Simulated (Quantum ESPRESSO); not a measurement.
## Quadrupole interaction in CaZrF6 (changed cell)

```yaml
crystal:
  lattice:
    - [0.00000, 4.31103, 4.18298]
    - [4.31103, 0.00000, 4.18298]
    - [4.31103, 4.31103, 0.00000]
  atoms:
    - { symbol: Ca, position: [0.50000, 0.50000, 0.50000] }
    - { symbol: Zr, position: [0.00000, 0.00000, 0.00000] }
    - { symbol: F, position: [0.76500, 0.23500, 0.23500] }
    - { symbol: F, position: [0.23500, 0.76500, 0.76500] }
    - { symbol: F, position: [0.23500, 0.76500, 0.23500] }
    - { symbol: F, position: [0.76500, 0.23500, 0.76500] }
    - { symbol: F, position: [0.23911, 0.23911, 0.76089] }
    - { symbol: F, position: [0.76089, 0.76089, 0.23911] }
```
The cell was made here from a computed Materials Project entry: strained by -2 % along the cube axis and by +1 % across it, atoms relaxed (PBE without dispersion, pw.x of a modified build of Quantum ESPRESSO, symmetry kept). The parent is CaZrF6 in Fm-3m; whether this form has been observed was not checked. Stability against distortions was not tested. The run has no spin polarisation.

Computed: field gradients by PBE PAW (JTH datasets; density from pw.x of Quantum ESPRESSO, gradients reconstructed from it by a script), 22.5 Ha, k-mesh 5×5×5 through Γ.

```
site                   site symmetry  Vzz (10²¹ V/m²)   η_Q  ∣C_Q∣ (MHz)
---------------------  -------------  ---------------  ----  -----------
Ca (atom 1)                    4/mmm            -2.12  0.00  2.09 (⁴³Ca)
Zr (atom 2)                    4/mmm            -1.97  0.00  8.37 (⁹¹Zr)
F1 (atoms 3, 4, 5, 6)            m2m             4.40  0.01            –
F2 (atoms 7, 8)                  4mm             3.68  0.00            –
```

Quadrupole moments taken as inputs (sizes, barn, from the tables of PySCF and pymatgen): ⁴³Ca 0.0408, ⁹¹Zr 0.176.

Convention: |Vzz| is the largest principal value, η_Q = (Vxx − Vyy)/Vzz, |C_Q| = |eQVzz/h|. Cores are frozen. Against all-electron runs on small test molecules, this scheme's |Vzz| missed by −6 to +4 % (−29 % in KF) on F. Ca, Zr had no test against all-electron runs.
